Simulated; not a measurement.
## Nb: computed property card

Nb:
```
CELL_PARAMETERS angstrom
      2.34688     1.35497     0.91814
     -2.34688     1.35497     0.91814
      0.00000    -2.70994     0.91814
ATOMIC_POSITIONS crystal
  Nb 0.00000 0.00000 0.00000
```

Space group R-3m (No. 166), nearly bcc (W type); conventional cell a = b = 4.694 Å, c = 2.754 Å, α = β = 90.00°, γ = 120.00°.

Method: PBEsol (plane waves, PAW). Structure relaxed to zero pressure with the same functional. Other levels are named where they apply.

### Cell and energy

```yaml
volume_per_atom: 17.52 Å³
density: 8.81 g/cm³
```

### Electronic structure

```yaml
electronic_character: metallic (no gap)
Density of states at the Fermi level: 1.5 states/eV per atom (mean over ±0.08 eV)
Gap with spin–orbit coupling: none (metallic)
```

### Mechanics

```yaml
Bulk modulus (Birch–Murnaghan fit): 180 GPa
Pressure derivative B′: 3.5
Elastic constants (relaxed ions, GPa): C11 = 224, C12 = 145, C13 = 169, C14 = -20.8, C33 = 221, C44 = 40.1
mechanical_stability: stable (all eigenvalues of C positive)
hill_bulk_and_shear_moduli: 181 and 31.9 GPa
Young's modulus: 90.4 GPa
Poisson's ratio: 0.42
debye_temperature_from_the_elastic_constants: 248 K
```

Real niobium is bcc (W type, Im-3m). This cell lies within 0.15 Å of that structure, and its rhombohedral distortion is most likely an artefact of the k-mesh and smearing used in the relaxation, not a property of niobium. The elastic constants are those of the distorted cell, in its trigonal axes, not the cubic ones. Symmetry was held in the PBEsol relaxation. The run is not spin-polarised. As this level gives no gap, shear constants depend on the k-mesh and smearing (Fermi–Dirac, 0.1 eV here). Axis ratios of metals converge slowly with the k-mesh, so a and c are less sure than the volume. On the denser mesh and wider smearing of the elastic run this cell carries a stress of 1.1 GPa. Spin–orbit coupling is left out wherever it is not named.

Potentials: the earlier of the program's two PAW sets. The files were generated under PBE; for other functionals the program regenerates the frozen cores, and for LDA and PBEsol the local potential too.
